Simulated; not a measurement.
**Lu2Ni3B6**

Method: r²SCAN, scalar-relativistic; collinear spin; PAW, 500 eV, Γ-centred 4×4×8 mesh, 0.05 eV Gaussian smearing; PAW files: the program's generated set soft_2.

```yaml
crystal:
  lattice:
    - [3.79725, -4.28209, 0.00000]
    - [3.79725, 4.28209, 0.00000]
    - [0.00000, 0.00000, 3.39834]
  atoms:
    - { symbol: Lu, position: [0.72375, 0.27625, 0.00000] }
    - { symbol: Lu, position: [0.27625, 0.72375, 0.00000] }
    - { symbol: Ni, position: [0.00000, 0.00000, 0.50000] }
    - { symbol: Ni, position: [0.22610, 0.22610, 0.00000] }
    - { symbol: Ni, position: [0.77390, 0.77390, 0.00000] }
    - { symbol: B, position: [0.08271, 0.38348, 0.50000] }
    - { symbol: B, position: [0.91729, 0.61652, 0.50000] }
    - { symbol: B, position: [0.38348, 0.08271, 0.50000] }
    - { symbol: B, position: [0.61652, 0.91729, 0.50000] }
    - { symbol: B, position: [0.38737, 0.38737, 0.50000] }
    - { symbol: B, position: [0.61263, 0.61263, 0.50000] }
```

The chain of runs began from a cell as deposited in COD, expanded in volume.

Magnetic state: ferromagnetic, site spin moments Ni 0.17, 0.06 μB.

The run above is the reference. The same cell was run again with other input settings; several of them aren't fit for production, so the rows show the settings' effect and aren't properties of the material.

```tsv
keys changed	outcome	ΔE (meV/atom)	P (GPa)	gap on the mesh (eV)	cell moment (μB)	largest force component (eV/Å)	SCF iterations	rough core-seconds	new warnings
none (reference)	converged	0.0	0.0	metal	0.30	0.003	–	–	–
scf.eigensolver.kind: "davidson"; basis.precision: "f64"	converged	0.0	0.0	metal	0.30	0.003	30	400	–
```

ΔE is the energy with the smearing extrapolated to zero. It is left out where the change alters the Hamiltonian or the spin treatment. The varied runs start from atomic densities (corrected by the program's trained start where that serves), with the default search for lower states unless a row changes it, while the reference went on from a saved state, so a magnet may end in another state whatever the setting.

**Question.** What happens with these changes: hamiltonian.xc: "r2scan" → "lda"; scf.occupations.width: 0.05 → null; scf.occupations.method: "gaussian" → "tetrahedron_uncorrected"?

**Answer.** outcome converged, P (GPa) -8.8, gap on the mesh (eV) metal, cell moment (μB) 0.00, largest force component (eV/Å) 0.112, SCF iterations 22, rough core-seconds 140, new warnings band table not solved further; seeded moment not kept.

2 further runs (cut off, refused for memory, with changed atoms or starts, or in doubt) are left out.

Of the reference: For elements this heavy, spin–orbit coupling would shift levels and gaps; it isn't included here. The run wasn't fully tested for a lower electronic state. So small a moment in a metal hangs on mesh and smearing, and semilocal functionals can overstate it, so the real crystal may have none. Site moments are of spin, integrated over atomic spheres.

Hardware used for the timed runs behind this: 4 threads of Arm Neoverse V2. The hosts were shared with other jobs. The program was a development build.
